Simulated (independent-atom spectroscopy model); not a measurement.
Na₂PdF₆: microprobe k-ratios

Material: Na₂PdF₆, density 3.568 g/cm³ (from a DFT-relaxed cell). Simulated microprobe data: single-scattering Monte Carlo (8000 tracks, Dirac elastic cross sections, Joy-Luo stopping), k-ratios against notional pure-element standards, absorption on the way out, no fluorescence or Coster-Kronig feeding. H to Be give no line. Absorption of lines under 1 keV comes from tables that are poor there, so their k-ratios are uncertain by tens of per cent; lines near an edge of the matrix are ill-defined too.

Beam 15 keV at normal incidence, take-off angle 40°.

```tsv
line	mass share (%)	k-ratio	k / mass fraction	escaping fraction	mean depth (nm)
Na Kα	17.3	0.0758	0.44	0.34	530
Pd Lα	39.9	0.344	0.86	0.89	470
F Kα	42.8	0.181	0.42	0.29	550
```

Run: 0.42 s of CPU time on 1 thread of Intel(R) Xeon(R) Processor @ 2.60GHz (shared host), peak memory 0.87 GiB. The time includes the standards where they had not yet been cached.
